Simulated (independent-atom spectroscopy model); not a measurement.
Model calculation of the specular X-ray reflectivity by Parratt recursion with Névot-Croce roughness and Henke factors; no beam divergence or background; θ is the grazing angle of incidence, not 2θ. Photon energy 8047.8 eV (λ = 1.5406 Å).

Task: A film of Sc lies on MgO (density 3.58 g/cm³, roughness 0.4 nm). What thickness, density and surface roughness give this curve?

```
θ (°)  log₁₀ R
 0.07    -0.02
 0.09    -0.03
 0.11    -0.04
 0.13    -0.04
 0.15    -0.06
 0.17    -0.07
 0.19    -0.09
 0.21    -0.14
 0.23    -0.29
 0.25    -0.74
 0.27    -0.65
 0.29    -1.27
 0.31    -1.08
 0.33    -1.53
 0.35    -2.26
 0.37    -1.77
 0.39    -1.69
 0.41    -2.02
 0.43    -2.68
 0.45    -2.41
 0.47    -2.15
 0.49    -2.26
 0.51    -2.72
 0.53    -3.15
 0.55    -2.70
 0.57    -2.55
 0.59    -2.72
 0.61    -3.24
 0.63    -3.50
 0.65    -3.03
 0.67    -2.90
 0.69    -3.09
 0.71    -3.64
 0.73    -3.87
 0.75    -3.36
 0.77    -3.22
 0.79    -3.39
 0.81    -3.95
 0.83    -4.27
 0.85    -3.68
```

Result: The curve was made with thickness 41.7 nm, density 2.67 g/cm³ and roughness 0.8 nm. In a fit the fringe spacing fixes the thickness, the fringe contrast the density (the film is lighter than the substrate, whose critical angle can dominate), and the decay at high angle the roughness. Three successive clear minima on this grid, from 0.63° to 0.83°, give λ/(2Δsin θ) ≈ 44 nm without a refraction correction.
